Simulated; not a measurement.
**YN (rock salt), frozen-phonon scan**

YN (rock salt)

```
YN
1.0
    0.00000     2.42808     2.42808
    2.42808     0.00000     2.42808
    2.42808     2.42808     0.00000
Y N
1 1
Direct
  0.00000   0.00000   0.00000
  0.50000   0.50000   0.50000
```

The atoms are displaced by Q × the pattern below (from a DFPT mode at Γ, largest move 1; Q in Å), at fixed cell. It is one choice among 3 degenerate patterns.

```tsv
atom	x	y	z
Y1	0.000	0.000	-0.158
N2	0.000	0.000	1.000
```

These are PBEsol (plane waves to 420 eV, PAW, scalar-relativistic) values and carry that method's errors. k mesh 12×12×12 (Γ-centred), Fermi-Dirac smearing 0.05 eV. The energy includes the smearing's −TS. Stress and pressure are positive under compression. The relaxation of YN began in P3_121 and ended in this group. YN is run without spin polarisation. YN was relaxed with its symmetry unable to fall. The zero of ΔE is the undisplaced structure.

```
Q (Å)   ΔE (meV/cell)  P (GPa)  −dE/dQ from forces (eV/Å)
------  -------------  -------  -------------------------
-0.280          229.6      5.8                      2.361
-0.233          136.7      3.8                      1.646
-0.187           73.7      2.2                      1.078
-0.140           34.1      1.1                      0.641
-0.093           12.1      0.4                      0.322
-0.047            2.4      0.1                      0.113
0.000             0.0      0.0                      0.000
0.047             2.4      0.1                     -0.113
0.093            12.1      0.4                     -0.322
0.140            34.1      1.1                     -0.641
0.187            73.7      2.2                     -1.078
0.233           136.7      3.8                     -1.646
0.280           229.6      5.8                     -2.361
```

Summary:

The energy at Q = 0.280 Å is 229.6 meV/cell. Space group of the distorted cell: I4mm (No. 107), lowered from Fm-3m. Symmetry of the curve: even: the same for both signs. Shape of the curve: a single well with its minimum at or next to zero displacement.

The 13 points together took very roughly 50 core-seconds.

(For displaced atoms, the force is minus the slope of the energy, and its curvature is a force constant, which sets phonon frequencies.)
